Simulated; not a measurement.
Crystals of one structure type (zinc blende), relaxed and computed with PBE in a plane-wave PAW code.

| crystal | a (Å) | gap (eV) | ΔH_f (eV/atom) |
|---|---|---|---|
| BN | 3.625 | 4.46 | -1.17 |
| BP | 4.548 | 1.25 | -0.43 |
| BAs | 4.809 | 1.20 | -0.03 |
| BiB | (withheld) | (withheld) | (withheld) |

**Question.** Complete the blanks.

**Answer.** 
- BiB, a (Å): 5.521
- BiB, gap (eV): 0.16
- BiB, ΔH_f (eV/atom): 0.80

Constructed cells (a structure type filled with these elements, in neither database checked): BiB, zinc blende. All cells were relaxed under the symmetry of their starts (and spin orders); stability against distortions was not tested throughout. Spin–orbit coupling is left out wherever it is not named.

Potentials: the later of the program's two PAW sets.

Formation energies count from the lowest solids of the elements computed at the same level, not from gases.
